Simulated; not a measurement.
Input file for the program:

Input:
```yaml
crystal:
  lattice:
    - [0.0, 1.92, 1.92]
    - [1.92, 0.0, 1.92]
    - [1.92, 1.92, 0.0]
  atoms:
    - { symbol: Ir, position: [0.0, 0.0, 0.0] }
kpoints:
  mp_grid: { grid: [15, 15, 15] }
basis: { xc_grid: 2 }
hamiltonian:
  xc: pbesol
  pseudopotentials: { paw: { folder: ./paw }, kind: paw }
scf:
  occupations: { method: gaussian, width: 0.1 }
relax:
  f_tol: 0.02
  max_steps: 150
  cell: {}
output: { eigenvalues: true }
```

Output (shortened):

```
Pseudopotential: Ir, paw, valence charge 17
Functional definition: PBEsol
Crystal: 1 atoms, lattice volume = 14.156 Å³
Basis set: ecut = 420 eV, 283 PW (Γ), exchange–correlation on 40×40×40 points (8 copies of the dense FFT grid, shifted against one another)
Bands: 13, of which v1, the nominal top of the filled ones, is band 9 counted from 1 (8 counted from 0)
Symmetry: 48 space group operations
Space group: Fm-3m (ITA 225), of the structure as read, at distance tolerance 2.4e-5 Å
k-points: 120 of 3375
SCF iter   1: F=—  HF=-11800.558755 eV  |F-HF|=—  |Δ(HF+E_count)|=         —  Δρ=5.29e-2  dr2=2.97e-1  ethr=3.10e-3  ⟨swp⟩=5.0  Hψ=7997  notcnv=0
preconditioner: auto → none
SCF iter   2: F=—  HF=-11800.454888 eV  |F-HF|=—  |Δ(HF+E_count)|=   1.04e-1  Δρ=1.64e-2  dr2=8.38e-3  ethr=1.75e-3  ⟨swp⟩=2.6  Hψ=3388  notcnv=0  defer=49
SCF iter   3: F=—  HF=-11800.452023 eV  |F-HF|=—  |Δ(HF+E_count)|=   2.87e-3  Δρ=7.50e-3  dr2=1.80e-3  ethr=4.93e-5  ⟨swp⟩=1.6  Hψ=2051  notcnv=0  defer=49
SCF iter   4: F=—  HF=-11800.451348 eV  |F-HF|=—  |Δ(HF+E_count)|=   6.74e-4  Δρ=2.05e-4  dr2=1.62e-6  ethr=1.06e-5  ⟨swp⟩=1.0  Hψ=1511  notcnv=0  defer=49
SCF iter   5: F=—  HF=-11800.451344 eV  |F-HF|=—  |Δ(HF+E_count)|=   3.84e-6  Δρ=3.31e-5  dr2=5.06e-8  ethr=5.88e-10  ⟨swp⟩=7.5  Hψ=7898  notcnv=0
SCF iter   6: F=-11800.451344 eV  HF=-11800.451344 eV  |F-HF|=5.18e-10  |Δ(HF+E_count)|=   1.30e-8  Δρ=3.11e-6  dr2=6.76e-10  ethr=2.98e-10  ⟨swp⟩=2.1  Hψ=5559  notcnv=0
SCF 1 converged in 6 iterations: F = -11800.451344 eV  dr2 = 6.76e-10
relax step   1: F+E_penalty+E_count = -11800.45134428 eV  Δ(F+E_penalty+E_count) = +0.000e0 eV  max|allowed force component| = 0.000e0 eV/Å  Δτ_max = 0.0000 Å  P = -3.046 GPa  Ω = 14.156 Å³  (6 SCF iters, dr2 threshold 1.00e-7 eV, accepted)
Crystal: 1 atoms, lattice volume = 13.837 Å³
iter 1 solved again at ethr=6.21e-7 eV; its pass at ethr=3.10e-3 eV (dr2=1.06e-4 eV) is discarded
SCF iter   1: F=—  HF=-11800.448836 eV  |F-HF|=—  |Δ(HF+E_count)|=         —  Δρ=9.83e-4  dr2=8.03e-5  ethr=6.21e-7  ⟨swp⟩=2.6  Hψ=11234  notcnv=0
preconditioner: auto → none
SCF iter   2: F=—  HF=-11800.448833 eV  |F-HF|=—  |Δ(HF+E_count)|=   3.27e-6  Δρ=3.88e-4  dr2=5.40e-6  ethr=4.72e-7  ⟨swp⟩=2.1  Hψ=2056  notcnv=0
SCF iter   3: F=—  HF=-11800.448837 eV  |F-HF|=—  |Δ(HF+E_count)|=   4.54e-6  Δρ=1.41e-4  dr2=8.34e-7  ethr=3.18e-8  ⟨swp⟩=2.0  Hψ=2226  notcnv=0
SCF iter   4: F=-11800.448838 eV  HF=-11800.448838 eV  |F-HF|=1.21e-9  |Δ(HF+E_count)|=   8.94e-7  Δρ=9.49e-6  dr2=4.35e-9  ethr=5.88e-10  ⟨swp⟩=3.0  Hψ=5732  notcnv=0
SCF 2 converged in 4 iterations: F = -11800.448838 eV  dr2 = 4.35e-9
relax step   2: F+E_penalty+E_count = -11800.44883795 eV  Δ(F+E_penalty+E_count) = +2.506e-3 eV  max|allowed force component| = 0.000e0 eV/Å  Δτ_max = 0.0000 Å  P = +5.922 GPa  Ω = 13.837 Å³  energy of the carried Pulay correction = +1.493e-4 eV  (4 SCF …
Crystal: 1 atoms, lattice volume = 14.046 Å³
iter 1 solved again at ethr=1.03e-7 eV; its pass at ethr=3.10e-3 eV (dr2=1.75e-5 eV) is discarded
SCF iter   1: F=—  HF=-11800.452476 eV  |F-HF|=—  |Δ(HF+E_count)|=         —  Δρ=6.42e-4  dr2=3.51e-5  ethr=1.03e-7  ⟨swp⟩=3.3  Hψ=11233  notcnv=0
preconditioner: auto → none
SCF iter   2: F=—  HF=-11800.452475 eV  |F-HF|=—  |Δ(HF+E_count)|=   1.02e-6  Δρ=2.55e-4  dr2=2.39e-6  ethr=1.03e-7  ⟨swp⟩=2.0  Hψ=2116  notcnv=0
SCF iter   3: F=—  HF=-11800.452478 eV  |F-HF|=—  |Δ(HF+E_count)|=   3.21e-6  Δρ=9.23e-5  dr2=3.67e-7  ethr=1.13e-8  ⟨swp⟩=2.2  Hψ=2486  notcnv=0
SCF iter   4: F=—  HF=-11800.452479 eV  |F-HF|=—  |Δ(HF+E_count)|=   3.84e-7  Δρ=5.81e-6  dr2=1.67e-9  ethr=1.73e-9  ⟨swp⟩=2.3  Hψ=2051  notcnv=0
SCF iter   5: F=-11800.452479 eV  HF=-11800.452479 eV  |F-HF|=9.09e-12  |Δ(HF+E_count)|=   1.06e-9  Δρ=4.04e-7  dr2=6.05e-12  ethr=1.00e-12  ⟨swp⟩=4.3  Hψ=7231  notcnv=0
SCF 3 converged in 5 iterations: F = -11800.452479 eV  dr2 = 6.05e-12
relax step   3: F+E_penalty+E_count = -11800.45247887 eV  Δ(F+E_penalty+E_count) = -1.135e-3 eV  max|allowed force component| = 0.000e0 eV/Å  Δτ_max = 0.0000 Å  P = -0.092 GPa  Ω = 14.046 Å³  energy of the carried Pulay correction = +5.108e-5 eV  (5 SCF iters, accepted)
Crystal: 1 atoms, lattice volume = 14.043 Å³
iter 1 solved again at ethr=3.34e-11 eV; its pass at ethr=3.10e-3 eV (dr2=5.68e-9 eV) is discarded
SCF iter   1: F=—  HF=-11800.452481 eV  |F-HF|=—  |Δ(HF+E_count)|=         —  Δρ=1.06e-5  dr2=9.62e-9  ethr=3.34e-11  ⟨swp⟩=3.2  Hψ=10892  notcnv=0
preconditioner: auto → none
SCF iter   2: F=-11800.452481 eV  HF=-11800.452481 eV  |F-HF|=5.38e-10  |Δ(HF+E_count)|=   2.07e-7  Δρ=4.16e-6  dr2=6.43e-10  ethr=3.34e-11  ⟨swp⟩=3.8  Hψ=4335  notcnv=0
SCF 4 converged in 2 iterations: F = -11800.452481 eV  dr2 = 6.43e-10
relax step   4: F+E_penalty+E_count = -11800.45248142 eV  Δ(F+E_penalty+E_count) = -2.542e-6 eV  max|allowed force component| = 0.000e0 eV/Å  Δτ_max = 0.0000 Å  P = +0.002 GPa  Ω = 14.043 Å³  energy of the carried Pulay correction = +5.266e-5 eV  (2 SCF …
Crystal: 1 atoms, lattice volume = 14.043 Å³
iter 1 solved again at ethr=1.02e-7 eV; its pass at ethr=3.10e-3 eV (dr2=1.73e-5 eV) is discarded
SCF iter   1: F=—  HF=-11800.452428 eV  |F-HF|=—  |Δ(HF+E_count)|=         —  Δρ=2.10e-5  dr2=1.21e-8  ethr=1.02e-7  ⟨swp⟩=2.9  Hψ=12176  notcnv=0
preconditioner: auto → none
SCF iter   2: F=—  HF=-11800.452429 eV  |F-HF|=—  |Δ(HF+E_count)|=   1.27e-6  Δρ=9.70e-6  dr2=2.32e-9  ethr=7.12e-11  ⟨swp⟩=2.2  Hψ=2506  notcnv=0
SCF iter   3: F=—  HF=-11800.452429 eV  |F-HF|=—  |Δ(HF+E_count)|=  6.37e-10  Δρ=1.60e-6  dr2=2.15e-10  ethr=1.36e-11  ⟨swp⟩=2.2  Hψ=2494  notcnv=0
SCF iter   4: F=-11800.452429 eV  HF=-11800.452429 eV  |F-HF|=1.82e-12  |Δ(HF+E_count)|=  3.09e-11  Δρ=3.39e-7  dr2=4.17e-12  ethr=1.00e-12  ⟨swp⟩=3.9  Hψ=6976  notcnv=0
SCF 5 converged in 4 iterations: F = -11800.452429 eV  dr2 = 4.17e-12
relax step   5: F+E_penalty+E_count = -11800.45242881 eV  Δ(F+E_penalty+E_count) = +5.260e-5 eV  max|allowed force component| = 0.000e0 eV/Å  Δτ_max = 0.0000 Å  P = +0.005 GPa  Ω = 14.043 Å³  stress off target by 5.44e-3 GPa  SCF on the basis re-selected at …
basis re-selected at this cell: Δ(F+E_penalty+E_count) = +5.260e-5 eV, ΔP = +0.004 GPa vs the last step
SCF converged after 4 iterations
Stability not checked: this state was not tested for a lower state beside it, because too few of the mixer's solves of this state at the end of the SCF gave a …
Free energy (F): -11800.452429 eV
Harris-Foulkes:  -11800.452429 eV  (|F-HF|=1.82e-12)
Internal energy: -11800.447314 eV  (E = F + TS)
E sigma→0 (E₀):  -11800.449871 eV
Entropy (-TS):   -0.005115 eV (-5.115 meV/atom)
Fermi energy:    25.933438 eV
--- Per-component energies (eV) ---
  E_band       = -82.519835
  E_kinetic    = 540.450317
  E_local      = -1091.357475  (includes V_loc(G=0)·N_el)
  E_nonlocal   = 193.034378
  E_hartree    = 407.497888
  E_xc         = -229.370287
  E_vxc        = -256.824772  (∫ρ·V_xc dr)
  E_paw        = -9129.947921  (= ΣΔE_a)
  E_vpaw       = -282.818387  (= ΣTr[D̂ρ^β])
  E_aug_tail   = 0.000361  (compensation charges beyond the density's cutoff)
  E_ewald      = -2491.019923
  E_core_change = 0.265348  (= ΣΔE_core)
  E_smearing   = -0.005115  (= −TS)
  E_closure    = 0.000000  (closes the sum)
  Σ components = -11800.452429   (vs F -11800.452429, Δ=0.00e0)
  [band-id]    e_kinetic+e_local+e_nonlocal+2·e_hartree+e_vxc+e_vpaw+e_augmentation_tail = -82.519801   (vs E_band -82.519835, Δ=3.35e-5)
--- Forces (eV/Å), atoms counted from 1 ---
  atom   1  Ir     0.00000000     0.00000000     0.00000000
  max |Σ_I F_I| component: 0.0 eV/Å
--- Stress (GPa, compression-positive) ---
        0.005441       0.000000       0.000000
        0.000000       0.005441       0.000000
        0.000000       0.000000       0.005441
  P = ⅓ Tr σ = 0.0054 GPa (0.054 kbar)
--- Band table (eV; the first three rows and the last of 120) ---
  k-point 0: bands = ["-67.1133", "-23.4904", "-23.4904", "-23.4904", "14.6056", "21.9203", "21.9203", "21.9203", "24.6706", "24.6706", "39.4229", "44.9592", "44.9592"]
  k-point 1: bands = ["-67.1103", "-23.5270", "-23.4954", "-23.4954", "14.8059", "21.8126", "22.0066", "22.0066", "24.6138", "24.6138", "39.7700", "44.0653", "45.2935"]
  k-point 2: bands = ["-67.1020", "-23.6298", "-23.5095", "-23.5095", "15.3754", "21.5571", "22.2158", "22.2158", "24.5121", "24.5121", "40.6745", "42.4126", "46.2577"]
  k-point 119: bands = ["-67.0229", "-24.0483", "-24.0114", "-23.7901", "19.5173", "20.5740", "21.2457", "24.0929", "27.2669", "33.4367", "34.6921", "35.7223", "39.4540"]
--- Relaxed structure (4 steps of the walk, 3 accepted, 1 SCFs on fresh bases) ---
  F+E_penalty+E_count = -11800.45242881 eV   max|allowed force component| = 0.000e0 eV/Å   (the final SCF, on the basis selected at the relaxed cell)
  cell:  # Å, volume = 14.0426 Å³
    - [0.0, 1.9148674884809216, 1.9148674884809216]
    - [1.9148674884809216, 0.0, 1.9148674884809216]
    - [1.9148674884809216, 1.9148674884809216, 0.0]
  atoms:
    - { symbol: Ir, position: [0.0, 0.0, 0.0] }
```

Cost: around 9 core-seconds (rough) on shared cores.

Symmetry was held in the PBEsol relaxation. The run is not spin-polarised. Scalar-relativistic: spin–orbit coupling is off unless named, which matters more the heavier the elements.

Potentials: the earlier of the program's two PAW sets. The files were generated under PBE; for other functionals the program regenerates the frozen cores, and for LDA and PBEsol the local potential too.

The program is a plane-wave DFT code.
